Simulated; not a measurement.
**What DFT gives for CuPO4**

```
Cu P O
1.0
    -2.38501    2.38501    3.24558
     2.38501   -2.38501    3.24558
     2.38501    2.38501   -3.24558
Cu P O
1 1 4
Direct
  0.00000 0.00000 0.00000
  0.25000 0.75000 0.50000
  0.36800 0.38990 0.49790
  0.61010 0.10800 0.97810
  0.89200 0.87010 0.50210
  0.12990 0.63200 0.02190
```

Level: r2SCAN, no spin polarisation; 500 eV; 8×8×8 Γ-centred mesh; fermi-dirac occupations (width 0.1 eV); the program, fixed geometry.

Problem. How is the charge shared?

Solution. Bader charges in e: Cu +1.29, P +2.89, O -1.04. In the mean P gives up most and O takes most.

Problem. What happens at the Fermi level?

Solution. It is a metal on this mesh, though the bands barely overlap, with about 5.6 states/eV a cell as the mean within 0.25 eV of the Fermi level, mostly O p (61 %) and Cu d (36 %).

Problem. Is it stable against the elements?

Solution. -0.72 eV an atom against the elements' usual phases (free molecules for gases, crystals otherwise, with no correction for O₂ or N₂), so it is bound against them; other compounds may still compete. Relaxing would lower it.

Problem. Is the cell too large or too small?

Solution. The pressure is -23.1 GPa (compression positive), so with the atoms held at these fractions the cell would first shrink; the forces are large, so a full relaxation may end otherwise. The principal stresses -28.2, -28.2, -13.0 GPa differ, so its shape would change too.

Origin: a known structure type with other elements, at an estimated volume, so it need not be a known compound. Caveats: many states at the Fermi level without spin polarisation, so a magnetic state may lie lower; atoms or cell far from equilibrium.

The run behind this (6 atoms in its input) needed 2.1 min on one thread of Arm Neoverse V1, with a peak memory of 0.59 GiB. Command: `dft run input.yaml --threads 1 --pin off --max-ram 2560MiB --backend cpu --events-out ev --progress --plain --runs-dir out`. The host was shared, and the program was a development build.
